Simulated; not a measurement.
A run. Input:

Input:
```yaml
crystal:
  lattice:
    - [2.7297979301, 0.0, 0.0]
    - [-1.3648989651, 2.3640743547, 0.0]
    - [0.0, 0.0, 4.3061167155]
  atoms:
    - { symbol: Os, position: [0.3333333333, 0.6666666667, 0.25] }
    - { symbol: Os, position: [0.6666666667, 0.3333333333, 0.75] }
kpoints:
  mp_grid: { grid: [17, 17, 10] }
basis: { xc_grid: 2 }
hamiltonian:
  xc: pbesol
  pseudopotentials: { paw: { folder: ./paw }, kind: paw }
scf:
  occupations: { method: gaussian, width: 0.1 }
relax:
  f_tol: 0.002
  max_steps: 60
  cell: { stress_tol: 0.015 }
output: { eigenvalues: true }
```

Output (shortened):

```
Pseudopotential: Os, paw, valence charge 16
Functional definition: PBEsol
Crystal: 2 atoms, lattice volume = 27.789 Å³
Basis set: ecut = 420 eV, 537 PW (Γ), exchange–correlation on 40×40×60 points (8 copies of the dense FFT grid, shifted against one another)
Bands: 20, of which v1, the nominal top of the filled ones, is band 16 counted from 1 (15 counted from 0)
Symmetry: 24 space group operations
Space group: P63/mmc (ITA 194), of the structure as read, at distance tolerance 3.0e-5 Å
k-points: 198 of 2890
SCF iter   1: F=—  HF=-22505.018305 eV  |F-HF|=—  |Δ(HF+E_count)|=         —  Δρ=6.37e-2  dr2=9.60e-1  ethr=3.10e-3  ⟨swp⟩=4.8  Hψ=15662  notcnv=0
preconditioner: auto → none
SCF iter   2: F=—  HF=-22504.764319 eV  |F-HF|=—  |Δ(HF+E_count)|=   2.54e-1  Δρ=3.65e-2  dr2=3.03e-1  ethr=3.00e-3  ⟨swp⟩=2.0  Hψ=6242  notcnv=0  defer=43
SCF iter   3: F=—  HF=-22504.658089 eV  |F-HF|=—  |Δ(HF+E_count)|=   1.06e-1  Δρ=2.11e-3  dr2=6.26e-4  ethr=9.46e-4  ⟨swp⟩=2.0  Hψ=6212  notcnv=0  defer=43
SCF iter   4: F=—  HF=-22504.657885 eV  |F-HF|=—  |Δ(HF+E_count)|=   2.04e-4  Δρ=3.15e-4  dr2=1.84e-5  ethr=1.96e-6  ⟨swp⟩=2.3  Hψ=6780  notcnv=0  defer=43
SCF iter   5: F=—  HF=-22504.657891 eV  |F-HF|=—  |Δ(HF+E_count)|=   6.17e-6  Δρ=6.78e-5  dr2=4.43e-7  ethr=5.74e-8  ⟨swp⟩=2.0  Hψ=5500  notcnv=0  defer=42
SCF iter   6: F=-22504.657892 eV  HF=-22504.657892 eV  |F-HF|=1.24e-8  |Δ(HF+E_count)|=   8.40e-8  Δρ=1.18e-5  dr2=2.51e-8  ethr=3.13e-10  ⟨swp⟩=5.8  Hψ=16300  notcnv=0
SCF 1 converged in 6 iterations: F = -22504.657892 eV  dr2 = 2.51e-8
relax step   1: F+E_penalty+E_count = -22504.65789156 eV  Δ(F+E_penalty+E_count) = +0.000e0 eV  max|allowed force component| = 3.238e-17 eV/Å  Δτ_max = 0.0000 Å  P = -0.026 GPa  Ω = 27.789 Å³  (6 SCF iters, dr2 threshold 1.00e-7 eV, accepted)
Crystal: 2 atoms, lattice volume = 27.776 Å³
iter 1 solved again at ethr=2.23e-8 eV; its pass at ethr=3.10e-3 eV (dr2=7.13e-6 eV) is discarded
SCF iter   1: F=—  HF=-22504.657837 eV  |F-HF|=—  |Δ(HF+E_count)|=         —  Δρ=2.84e-4  dr2=1.68e-5  ethr=2.23e-8  ⟨swp⟩=3.0  Hψ=22483  notcnv=0
preconditioner: auto → none
SCF iter   2: F=—  HF=-22504.657841 eV  |F-HF|=—  |Δ(HF+E_count)|=   3.67e-6  Δρ=1.10e-4  dr2=1.66e-6  ethr=2.23e-8  ⟨swp⟩=2.2  Hψ=5825  notcnv=0
iter 3 did not close the SCF: its close was put off for the readings that it lacked (scf_convergence_deferred on its scf_iter line)
SCF iter   3: F=-22504.657840 eV  HF=-22504.657840 eV  |F-HF|=1.05e-9  |Δ(HF+E_count)|=   4.00e-7  Δρ=2.16e-5  dr2=4.05e-8  ethr=4.14e-9  ⟨swp⟩=2.6  Hψ=5551  notcnv=0
iter 4 did not close the SCF: its close was put off for the readings that it lacked (scf_convergence_deferred on its scf_iter line)
SCF iter   4: F=-22504.657840 eV  HF=-22504.657840 eV  |F-HF|=3.27e-11  |Δ(HF+E_count)|=  5.20e-10  Δρ=1.62e-6  dr2=1.53e-10  ethr=1.01e-10  ⟨swp⟩=1.5  Hψ=4846  notcnv=0
iter 5 did not close the SCF: its close was put off for the readings that it lacked (scf_convergence_deferred on its scf_iter line)
SCF iter   5: F=-22504.657840 eV  HF=-22504.657840 eV  |F-HF|=0.00e0  |Δ(HF+E_count)|=  6.18e-11  Δρ=1.94e-7  dr2=7.91e-12  ethr=1.00e-12  ⟨swp⟩=2.3  Hψ=6525  notcnv=0
SCF iter   6: F=-22504.657840 eV  HF=-22504.657840 eV  |F-HF|=0.00e0  |Δ(HF+E_count)|=  7.28e-12  Δρ=4.20e-8  dr2=1.28e-13  ethr=1.00e-12  ⟨swp⟩=1.0  Hψ=8712  notcnv=0
SCF 2 converged in 6 iterations: F = -22504.657840 eV  dr2 = 1.28e-13
relax step   2: F+E_penalty+E_count = -22504.65784023 eV  Δ(F+E_penalty+E_count) = +5.133e-5 eV  max|allowed force component| = 3.331e-16 eV/Å  Δτ_max = 0.0000 Å  P = +0.122 GPa  Ω = 27.776 Å³  energy of the carried Pulay correction = +7.913e-6 eV  (6 SCF …
Crystal: 2 atoms, lattice volume = 27.786 Å³
iter 1 solved again at ethr=7.80e-9 eV; its pass at ethr=3.10e-3 eV (dr2=2.50e-6 eV) is discarded
SCF iter   1: F=—  HF=-22504.657941 eV  |F-HF|=—  |Δ(HF+E_count)|=         —  Δρ=1.69e-4  dr2=6.05e-6  ethr=7.80e-9  ⟨swp⟩=3.0  Hψ=22601  notcnv=0
preconditioner: auto → none
SCF iter   2: F=—  HF=-22504.657948 eV  |F-HF|=—  |Δ(HF+E_count)|=   7.06e-6  Δρ=6.47e-5  dr2=5.83e-7  ethr=7.80e-9  ⟨swp⟩=2.2  Hψ=5948  notcnv=0
SCF iter   3: F=—  HF=-22504.657948 eV  |F-HF|=—  |Δ(HF+E_count)|=   1.43e-7  Δρ=1.30e-5  dr2=1.47e-8  ethr=1.65e-9  ⟨swp⟩=2.5  Hψ=5443  notcnv=0
SCF iter   4: F=—  HF=-22504.657948 eV  |F-HF|=—  |Δ(HF+E_count)|=  4.73e-11  Δρ=9.55e-7  dr2=5.40e-11  ethr=4.18e-11  ⟨swp⟩=1.3  Hψ=4443  notcnv=0
SCF iter   5: F=—  HF=-22504.657948 eV  |F-HF|=—  |Δ(HF+E_count)|=  4.00e-11  Δρ=1.20e-7  dr2=2.95e-12  ethr=1.00e-12  ⟨swp⟩=1.3  Hψ=4153  notcnv=0
SCF iter   6: F=-22504.657948 eV  HF=-22504.657948 eV  |F-HF|=3.64e-12  |Δ(HF+E_count)|=  2.55e-11  Δρ=2.99e-8  dr2=6.15e-14  ethr=1.00e-12  ⟨swp⟩=5.0  Hψ=15630  notcnv=0
SCF 3 converged in 6 iterations: F = -22504.657948 eV  dr2 = 6.15e-14
relax step   3: F+E_penalty+E_count = -22504.65794807 eV  Δ(F+E_penalty+E_count) = -5.650e-5 eV  max|allowed force component| = 1.203e-16 eV/Å  Δτ_max = 0.0000 Å  P = -0.004 GPa  Ω = 27.786 Å³  energy of the carried Pulay correction = +1.458e-6 eV  (6 SCF iters, accepted)
Crystal: 2 atoms, lattice volume = 27.786 Å³
iter 1 solved again at ethr=1.68e-8 eV; its pass at ethr=3.10e-3 eV (dr2=5.37e-6 eV) is discarded
SCF iter   1: F=—  HF=-22504.657935 eV  |F-HF|=—  |Δ(HF+E_count)|=         —  Δρ=2.34e-6  dr2=2.40e-10  ethr=1.68e-8  ⟨swp⟩=3.4  Hψ=27636  notcnv=0
preconditioner: auto → none
SCF iter   2: F=—  HF=-22504.657949 eV  |F-HF|=—  |Δ(HF+E_count)|=   1.32e-5  Δρ=1.17e-6  dr2=5.50e-11  ethr=1.00e-12  ⟨swp⟩=3.0  Hψ=8676  notcnv=0
SCF iter   3: F=—  HF=-22504.657949 eV  |F-HF|=—  |Δ(HF+E_count)|=  6.18e-11  Δρ=3.68e-7  dr2=5.15e-12  ethr=1.00e-12  ⟨swp⟩=1.0  Hψ=3960  notcnv=0
iter 4 did not close the SCF: its close was put off for the readings that it lacked (scf_convergence_deferred on its scf_iter line)
SCF iter   4: F=-22504.657949 eV  HF=-22504.657949 eV  |F-HF|=3.64e-12  |Δ(HF+E_count)|=  7.28e-12  Δρ=3.11e-8  dr2=6.42e-14  ethr=1.00e-12  ⟨swp⟩=1.0  Hψ=3960  notcnv=0
iter 5 did not close the SCF: its close was put off for the readings that it lacked (scf_convergence_deferred on its scf_iter line)
SCF iter   5: F=-22504.657949 eV  HF=-22504.657949 eV  |F-HF|=7.28e-12  |Δ(HF+E_count)|=  3.64e-12  Δρ=8.72e-9  dr2=1.03e-14  ethr=1.00e-12  ⟨swp⟩=1.0  Hψ=3960  notcnv=0
iter 6 did not close the SCF: its close was put off for the readings that it lacked (scf_convergence_deferred on its scf_iter line)
SCF iter   6: F=-22504.657949 eV  HF=-22504.657949 eV  |F-HF|=1.46e-11  |Δ(HF+E_count)|=  1.09e-11  Δρ=1.65e-9  dr2=3.46e-16  ethr=1.00e-12  ⟨swp⟩=1.0  Hψ=3960  notcnv=0
iter 7 did not close the SCF: its close was put off for the readings that it lacked (scf_convergence_deferred on its scf_iter line)
SCF iter   7: F=-22504.657949 eV  HF=-22504.657949 eV  |F-HF|=3.64e-12  |Δ(HF+E_count)|=  1.46e-11  Δρ=2.40e-10  dr2=1.37e-17  ethr=1.00e-12  ⟨swp⟩=1.0  Hψ=3960  notcnv=0
SCF iter   8: F=-22504.657949 eV  HF=-22504.657949 eV  |F-HF|=3.64e-12  |Δ(HF+E_count)|=  1.09e-11  Δρ=4.46e-11  dr2=2.06e-19  ethr=1.00e-12  ⟨swp⟩=1.7  Hψ=9059  notcnv=0
SCF 4 converged in 8 iterations: F = -22504.657949 eV  dr2 = 2.06e-19
relax step   4: F+E_penalty+E_count = -22504.65794869 eV  Δ(F+E_penalty+E_count) = -6.246e-7 eV  max|allowed force component| = 6.939e-17 eV/Å  Δτ_max = 0.0000 Å  P = -0.005 GPa  Ω = 27.786 Å³  stress off target by 5.05e-3 GPa  SCF on the basis re-selected at …
basis re-selected at this cell: Δ(F+E_penalty+E_count) = -6.246e-7 eV, ΔP =  0.000 GPa vs the last step
the relaxation is at rest under the 24 symmetry operations that the run kept from its start: a minimum is not shown …
SCF converged after 8 iterations
Stability not checked: this state was not tested for a lower state beside it, because too few of the mixer's solves of this state at the end of the SCF gave a …
Free energy (F): -22504.657949 eV
Harris-Foulkes:  -22504.657949 eV  (|F-HF|=3.64e-12)
Internal energy: -22504.651150 eV  (E = F + TS)
E sigma→0 (E₀):  -22504.654550 eV
Entropy (-TS):   -0.006798 eV (-3.399 meV/atom)
Fermi energy:    26.101633 eV
--- Per-component energies (eV) ---
  E_band       = -129.620229
  E_kinetic    = 985.094879
  E_local      = -1813.747957  (includes V_loc(G=0)·N_el)
  E_nonlocal   = 398.142476
  E_hartree    = 648.851871
  E_xc         = -465.820609
  E_vxc        = -492.799336  (∫ρ·V_xc dr)
  E_paw        = -17829.648573  (= ΣΔE_a)
  E_vpaw       = -504.014910  (= ΣTr[D̂ρ^β])
  E_aug_tail   = 0.000877  (compensation charges beyond the density's cutoff)
  E_ewald      = -4428.020109
  E_core_change = 0.495995  (= ΣΔE_core)
  E_smearing   = -0.006798  (= −TS)
  E_closure    = 0.000000  (closes the sum)
  Σ components = -22504.657949   (vs F -22504.657949, Δ=0.00e0)
  [band-id]    e_kinetic+e_local+e_nonlocal+2·e_hartree+e_vxc+e_vpaw+e_augmentation_tail = -129.620229   (vs E_band -129.620229, Δ=1.34e-8)
--- Forces (eV/Å), atoms counted from 1 ---
  atom   1  Os     0.00000000     0.00000000     0.00000000
  atom   2  Os     0.00000000     0.00000000     0.00000000
  max |Σ_I F_I| component: 9.25e-18 eV/Å
--- Stress (GPa, compression-positive) ---
       -0.005050       0.000000       0.000000
        0.000000      -0.005050       0.000000
        0.000000       0.000000      -0.003482
  P = ⅓ Tr σ = -0.0045 GPa (-0.045 kbar)
--- Band table (eV; the first three rows and the last of 198) ---
  k-point 0: bands = ["-60.6180", "-60.4979", "-20.5776", "-19.6200", "-19.6200", "-19.4369", "-19.4369", "-19.3749", "14.9931", "18.1532", "22.9429", "22.9429", "23.2122", "23.8004", "23.8004", "24.4673", "24.4673", "26.0551", "27.7655", "27.7655"]
  k-point 1: bands = ["-60.6151", "-60.5008", "-20.5499", "-19.6156", "-19.6156", "-19.4414", "-19.4414", "-19.4062", "15.1203", "18.1710", "22.8617", "22.8617", "23.1375", "23.7160", "23.7160", "24.6624", "24.6624", "25.6376", "27.7846", "27.7846"]
  k-point 2: bands = ["-60.6066", "-60.5094", "-20.4691", "-19.6027", "-19.6027", "-19.4967", "-19.4545", "-19.4545", "15.4901", "18.2020", "22.7182", "22.7182", "22.9349", "23.4977", "23.4977", "24.6647", "25.1374", "25.1374", "27.7951", "27.7951"]
  k-point 197: bands = ["-60.4911", "-60.4911", "-20.3425", "-20.3425", "-20.0504", "-20.0504", "-19.5912", "-19.5912", "20.0312", "20.0312", "21.1013", "21.1013", "22.5588", "22.5588", "24.6830", "24.6830", "27.7437", "27.7437", "34.1117", "34.1117"]
--- Relaxed structure (3 steps of the walk, 2 accepted, 1 SCFs on fresh bases) ---
  F+E_penalty+E_count = -22504.65794869 eV   max|allowed force component| = 6.939e-17 eV/Å   (the final SCF, on the basis selected at the relaxed cell)
  cell:  # Å, volume = 27.7862 Å³
    - [2.728556034330152, 2.885438752293076e-11, 0.0]
    - [-1.3642780171900644, 2.362998841364809, 0.0]
    - [0.0, 0.0, 4.309553245524126]
  atoms:
    - { symbol: Os, position: [0.3333333333333333, 0.6666666666666667, 0.25] }
    - { symbol: Os, position: [0.6666666666666666, 0.3333333333333333, 0.7500000000000001] }
```

Cost: around 18 core-seconds (rough) on shared cores.

Space group P6_3/mmc (hcp (Mg type)). The PBEsol relaxation kept the symmetry of its start. No spin polarisation was allowed. Scalar-relativistic: spin–orbit coupling is off unless named, which matters more the heavier the elements.

Potentials: the earlier of the program's two PAW sets. The files were generated under PBE; for other functionals the program regenerates the frozen cores, and for LDA and PBEsol the local potential too.

The program is a plane-wave DFT code.
